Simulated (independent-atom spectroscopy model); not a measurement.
## X-ray reflectivity of Bi₂Se₃ / HfO₂ / Si

Model calculation of the specular X-ray reflectivity by Parratt recursion with Névot-Croce roughness and Henke factors; no beam divergence or background; θ is the grazing angle of incidence, not 2θ. Photon energy 8047.8 eV; layers from the top.

```
 layer  density (g/cm³)  thickness (nm)  roughness of its top (nm)
Bi₂Se₃             6.17            7.41                       0.44
  HfO₂             8.62            9.06                       0.65
    Si             2.33       substrate                        0.4
```

```
θ (°)  log₁₀ R
  0.1    -0.02
 0.15    -0.04
  0.2    -0.06
 0.25    -0.09
  0.3    -0.14
 0.35    -0.30
  0.4    -0.85
 0.45    -2.06
  0.5    -1.39
 0.55    -1.51
  0.6    -2.16
 0.65    -2.76
  0.7    -2.14
 0.75    -2.05
  0.8    -2.31
 0.85    -3.05
  0.9    -4.10
 0.95    -2.99
    1    -2.87
 1.05    -3.17
  1.1    -4.17
 1.15    -3.80
  1.2    -3.23
 1.25    -3.13
  1.3    -3.33
 1.35    -3.93
  1.4    -6.06
 1.45    -4.07
  1.5    -3.80
 1.55    -3.95
  1.6    -4.60
 1.65    -5.55
  1.7    -4.30
 1.75    -4.03
  1.8    -4.10
 1.85    -4.50
  1.9    -5.74
 1.95    -5.16
    2    -4.62
 2.05    -4.58
  2.1    -4.89
 2.15    -5.95
  2.2    -5.63
 2.25    -4.98
  2.3    -4.87
 2.35    -5.07
  2.4    -5.72
 2.45    -6.94
  2.5    -5.56
 2.55    -5.30
```

The reflectivity stays below one half from 0.4° on. Away from its ends the grid shows 9 minima deeper than 0.02 in log₁₀ R, and log₁₀ R is -5.3 at 2.55°.
